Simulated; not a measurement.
NaYS2 in space group R-3m (No. 166; Y on 3b, Na on 3a, S on 6c) under volume change, plane-wave PAW PBE, shape and atoms relaxed at each volume.

| V (Å³/atom) | E − E(relaxed) (meV/atom) | P (GPa) | gap on the k-mesh (eV) |
|---|---|---|---|
| 20.902 | 30.5 | 5.18 | 2.12 |
| 21.591 | 12.8 | 3.14 | 2.19 |
| 22.280 | ? | ? | ? |
| 22.969 | 0.0 | -0.01 | 2.32 |
| 23.658 | ? | ? | ? |
| 24.347 | 10.3 | -2.29 | 2.42 |
| 25.036 | 22.0 | -3.15 | 2.46 |

Problem. Fill in the missing entries.

Solution. 
- 22.280, E − E(relaxed) (meV/atom): 3.0
- 22.280, P (GPa): 1.43
- 22.280, gap on the k-mesh (eV): 2.26
- 23.658, E − E(relaxed) (meV/atom): 2.7
- 23.658, P (GPa): -1.23
- 23.658, gap on the k-mesh (eV): 2.37

Problem. What does a third-order Birch–Murnaghan fit give for V₀, B₀ and B′?

Solution. V₀ = 22.96 Å³/atom, B₀ = 44.4 GPa, B′ = 4.6.

Problem. How does the gap respond to pressure near equilibrium?

Solution. dE_g/d ln V ≈ 1.9 eV, so dE_g/dP = −(dE_g/d ln V)/B₀ ≈ -42 meV/GPa (for the gap sampled on this mesh).

The workflow started from an entry of the Crystallography Open Database (COD, 302 K). Whether it is the stable phase at ambient conditions was not checked. The PBE relaxation kept the symmetry of its start; whether a distortion lowers the energy is not shown. No spin polarisation was allowed. Spin–orbit coupling is left out wherever it is not named.

Potentials: the later of the program's two PAW sets.
